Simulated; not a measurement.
## Property card for SrMoO3

SrMoO3:
Space group Pm-3m (No. 221); a = b = c = 3.9507 Å, α = β = γ = 90.00°

| atom | site | symmetry | x | y | z |
|---|---|---|---|---|---|
| Sr | 1b | m-3m | 0.5000 | 0.5000 | 0.5000 |
| Mo | 1a | m-3m | 0.0000 | 0.0000 | 0.0000 |
| O | 3d | 4/mm.m | 0.0000 | 0.0000 | 0.5000 |

Space group Pm-3m (No. 221), cubic perovskite; conventional cell a = 3.9507 Å, b = 3.9507 Å, c = 3.9507 Å, α = 90.00°, β = 90.00°, γ = 90.00°.

Method: plane-wave PAW PBEsol. The cell and atoms are relaxed at this level. Other levels are named where they apply.

Cell and energy:

```
Quantity                                                      Result
-----------------------------------------------------  -------------
Volume per atom                                             12.33 Å³
Density                                                   6.24 g/cm³
Formation energy from the elements (no fitted shifts)  -2.46 eV/atom
```

Electronic structure:

```
Item                                                                         Value
------------------------------------  --------------------------------------------
Electronic character                                             metallic (no gap)
Density of states at the Fermi level  0.36 states/eV per atom (mean over ±0.08 eV)
Gap with spin–orbit coupling                                       none (metallic)
```

Magnetism:

```
Item                                               Value
--------------  ----------------------------------------
Magnetic order  non-magnetic (starting moments vanished)
```

Mechanics:

```
Quantity                                                                       Value
--------------------------------------------  --------------------------------------
Bulk modulus (Birch–Murnaghan fit)                                           201 GPa
Pressure derivative B′                                                           4.5
Elastic constants (relaxed ions, GPa)               C11 = 369, C12 = 117, C44 = 63.7
Mechanical stability                          stable (all eigenvalues of C positive)
Hill bulk and shear moduli                                          201 and 84.1 GPa
Young's modulus                                                              221 GPa
Poisson's ratio                                                                 0.32
Debye temperature from the elastic constants                                   530 K
```

Phonons:

```
Item                                           Result
-----------------------------  ----------------------
Highest zone-centre frequency                642 cm⁻¹
Zone-centre stability          no imaginary mode at Γ
```

The workflow started from a Materials Project entry (that database holds measured and hypothetical structures alike); the Crystallography Open Database copy checked does not list it. Whether it is the stable phase at ambient conditions was not checked. The PBEsol relaxation kept the symmetry of its start. The workflow began spin-polarised and lost its moments. No Hubbard U is applied. As this level gives no gap, shear constants depend on the k-mesh and smearing (Fermi–Dirac, 0.1 eV here). As this level gives no gap, phonon frequencies hold no LO–TO term and depend on the k-mesh and smearing (Fermi–Dirac, 0.1 eV here). The references are the lowest solids computed at this level, not always the standard phases (solids in place of the gases). Scalar-relativistic: spin–orbit coupling is off unless named, which matters more the heavier the elements.

Potentials: the later of the program's two PAW sets.
